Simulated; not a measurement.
Na₂S:
```
CELL_PARAMETERS angstrom
      0.00000     3.28401     3.28401
      3.28401     0.00000     3.28401
      3.28401     3.28401     0.00000
ATOMIC_POSITIONS crystal
  Na 0.25000 0.25000 0.25000
  Na 0.75000 0.75000 0.75000
  S  0.00000 0.00000 0.00000
```

x, y and z are the axes in which the lattice vectors are written.

Problem. Give the high-frequency dielectric tensor and the Born effective charge tensors of the independent atoms from DFPT, PBE in a plane-wave PAW code.

Solution. 
ε∞:
```
3.49  0.00  0.00
0.00  3.49  0.00
0.00  0.00  3.49
```
Z* of atom 1 (Na), rows: field, columns: displacement, in e:
```
0.97  0.00  0.00
0.00  0.97  0.00
0.00  0.00  0.97
```
Z* of atom 3 (S), rows: field, columns: displacement, in e:
```
-1.94   0.00   0.00
 0.00  -1.94   0.00
 0.00   0.00  -1.94
```

Static charges for comparison (Bader): Na1 +0.81, S3 -1.62 e. Born charges measure polarisation by displacement and can exceed these by far.

Space group Fm-3m (anti-fluorite). The cell was relaxed with PBE under the symmetry of its start; phonons on a q-mesh show no instability.

Potentials: the later of the program's two PAW sets.
